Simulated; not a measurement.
Question: Name crystals whose computed values (plane-wave PAW PBEsol) fall in these windows: B₀ by P(V) fit (GPa) 97 to 130; Θ_D (K) 210 to 260.

Answer: 

```tsv
crystal	B₀ by P(V) fit (GPa)	Θ_D (K)
Ag, dhcp (α-La type)	118	236
Ag3Sn, Pmmn (Ag on 2b, Ag on 4e, Sn on 2a)	100	218
ScAu, CsCl type	117	244
Zr3Ag, Cu3Au type	108	234
InAg3, Cu3Au type	104	211
```
Others may fit too.

Not the usual ambient phase: Ag, dhcp (α-La type). Standing as an ambient phase not checked: Ag3Sn, Pmmn (Ag on 2b, Ag on 4e, Sn on 2a); ScAu, CsCl type; Zr3Ag, Cu3Au type; InAg3, Cu3Au type. All cells were relaxed under the symmetry of their starts (and spin orders); stability against distortions was not tested throughout. Rows with no word on spin ran without spin polarisation. Spin–orbit coupling is left out wherever it is not named.

Potentials: the later of the program's two PAW sets.
